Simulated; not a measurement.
A relaxed structure of SnSb is spoiled in several ways and relaxed again each time (noise and exchanges are one random draw each; squeezed and stretched starts keep its symmetry, which their runs cannot lower; pressure is positive under compression). Calculation: PBEsol (plane waves to 420 eV, PAW, scalar-relativistic).

```cif
data_Sb4Sn4
_chemical_formula_sum 'Sn4 Sb4'
_space_group_name_H-M_alt 'Fm-3m'
_space_group_IT_number 225
_space_group_name_Hall '-F 4 2 3'
_cell_length_a 6.08621
_cell_length_b 6.08621
_cell_length_c 6.08621
_cell_angle_alpha 90.000
_cell_angle_beta 90.000
_cell_angle_gamma 90.000
loop_
_atom_site_label
_atom_site_type_symbol
_atom_site_symmetry_multiplicity
_atom_site_Wyckoff_symbol
_atom_site_fract_x
_atom_site_fract_y
_atom_site_fract_z
_atom_site_occupancy
Sn1 Sn 4 a 0.00000 0.00000 0.00000 1
Sb1 Sb 4 b 0.50000 0.50000 0.50000 1
```
(The calculation used a cell of 2 atoms; values per cell refer to that cell.)

```csv
change,first pressure (GPa),first V (Å³/atom),released (eV/atom),moves,outcome,final group,E − E(parent) (eV/atom)
squeezed uniformly to 88 % of its volume,10.4,24.80,0.10,6,returns to the parent,Fm-3m,0.00
with one Sb and one Sn atom exchanged in a cell of 4 atoms,0.2,28.18,0.00,11,trapped higher,R-3m,+0.04
```

The exchanged pair stays exchanged: it costs 0.2 eV for the cell of 4 atoms (one exchange in a very small cell, not a dilute defect).

First-step values come from each run's starting, coarser k-mesh (10×10×10, 9×9×9). Each cell has its own k-point mesh; energy differences are given only to the digits this allows. No spin polarisation in the result.
